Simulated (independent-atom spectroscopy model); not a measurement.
# ZrAu₃: microprobe k-ratios

Material: ZrAu₃, density 15.516 g/cm³ (from a DFT-relaxed cell). Simulated microprobe data: single-scattering Monte Carlo (8000 tracks, Dirac elastic cross sections, Joy-Luo stopping), k-ratios against notional pure-element standards, absorption on the way out, no fluorescence or Coster-Kronig feeding. H to Be give no line.

Beam 5 keV at normal incidence, take-off angle 40°.

```
 line  mass share (%)  k-ratio  k / mass fraction  escaping fraction  mean depth (nm)
Zr Lα            13.4    0.163               1.22               0.96               18
Au Mα            86.6    0.830               0.96               0.96               18
```

Run: 0.14 s of CPU time on 1 thread of Intel(R) Xeon(R) Processor @ 2.60GHz (shared host), peak memory 0.87 GiB. The time includes the standards where they had not yet been cached.
